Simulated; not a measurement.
LiBi: reading a single point

```xyz
2
Lattice="0.0000 2.9005 2.9005 2.9005 0.0000 2.9005 2.9005 2.9005 0.0000" Properties=species:S:1:pos:R:3 pbc="T T T"
Bi    0.0000    0.0000    0.0000
Li    2.9005    2.9005    2.9005
```

Method: PBEsol, no spin polarisation; PAW, plane waves to 420 eV, 10×10×10 Γ-centred mesh, fermi-dirac occupations (width 0.1 eV), atoms fixed.

**Electronic structure.** It is a metal, with about 1.4 states/eV a cell as the mean within 0.25 eV of the Fermi level, mostly Bi p (92 %).
**Forces.** The forces vanish by the symmetry of the sites.
**Formation energy.** -0.07 eV an atom against the elements' usual phases (free molecules for gases, crystals otherwise, with no correction for O₂ or N₂), so it is bound against them; other compounds may still compete. Relaxing would lower it.
**Contacts.** Bi–Li at 2.90 Å: least valence density 0.08 e/Å³ and ELF 0.06 there. Both are smooth PAW fields, read partly inside the augmentation spheres.
**Stress.** The pressure is -1.7 GPa (compression positive), so with the atoms held at these fractions the cell would first shrink.

Origin: a known structure type with other elements, at an estimated volume, so it need not be a known compound.

Time and hardware: the run behind this (2 atoms in its input) needed 10 s on one thread (processor not recorded). The program was a development build.
